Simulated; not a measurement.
Question: Each is relaxed and computed with an electronic-structure code at the HSE06 level (PAW). Which is the only one with a gap?
A) TiGe, rock salt
B) HfSi, rock salt
C) BaO, rock salt
D) ZrSi, rock salt

Answer: C, BaO, rock salt. BaO: gap 3.30 eV (direct); TiGe: metal; ZrSi: metal; HfSi: metal. Constructed cells (a structure type filled with these elements, in neither database checked): TiGe, rock salt; ZrSi, rock salt; HfSi, rock salt. All cells were relaxed under the symmetry of their starts (and spin orders); stability against distortions was not tested throughout. Rows with no word on spin ran without spin polarisation. Scalar-relativistic: spin–orbit coupling is off unless named, which matters more the heavier the elements.

Potentials: the later of the program's two PAW sets.
